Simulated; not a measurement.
A starting guess for CuCl:

```xyz
2
Lattice="0.0000 2.7101 2.7101 2.7101 0.0000 2.7101 2.7101 2.7101 0.0000" Properties=species:S:1:pos:R:3 pbc="T T T"
Cu     0.0000     0.0000     0.0000
Cl     4.0652     4.0652     4.0652
```

What pressure does DFT-PBEsol with PAW potentials find here?

-3.8 GPa.

Cell and atoms are relaxed under the start's symmetry. What changes?

The volume shrinks by 7.0 % and the energy changes by -18 meV/atom; space group F-43m. Structure at the end of this first relaxation, on an 8×8×8 k-mesh:
```xyz
2
Lattice="0.0000 2.6450 2.6450 2.6450 0.0000 2.6450 2.6450 2.6450 0.0000" Properties=species:S:1:pos:R:3 pbc="T T T"
Cu     0.0000     0.0000     0.0000
Cl     3.9674     3.9674     3.9674
```

Symmetry was held in the PBEsol relaxation. No spin polarisation was allowed.

Potentials: the earlier of the program's two PAW sets. The files were generated under PBE; for other functionals the program regenerates the frozen cores, and for LDA and PBEsol the local potential too.
